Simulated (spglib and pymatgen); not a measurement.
Film: CaSi2, R-3m, hexagonal axes (No. 166), a = b = 3.8696 Å, c = 30.3478 Å, α = β = 90.00°, γ = 120.00°.

Substrate: GaN, P6₃mc (No. 186), a = b = 3.1889 Å, c = 5.1924 Å, α = β = 90.00°, γ = 120.00°; face (001).

### Question
How well do low-index faces of CaSi2 match GaN (001)? Give a small common cell within about 3 % in length and 1 % in angle.

### Answer
One answer among several that fit: lattice matching after Zur and McGill, cells up to 250 Å², about 3 % in length and 1 % in angle, strain as put on the film; geometry alone, chemistry at the interface ignored.

```csv
film face,film meshes,substrate meshes,area (Å²),side 1 (Å),side 2 (Å),angle (°),strain 1 (%),strain 2 (%)
(001),9,13,114.5,11.50,11.50,60.0,-1.0,-1.0
(100),none,–,–,–,–,–,–,–
(110),none,–,–,–,–,–,–,–
(012),none,–,–,–,–,–,–,–
```

GaN: Coordinates from mp-804 of the Materials Project (computed, not measured).

Coordinates from mp-2699 of the Materials Project (computed, not measured). (spglib and pymatgen; tolerance 0.01 Å.)
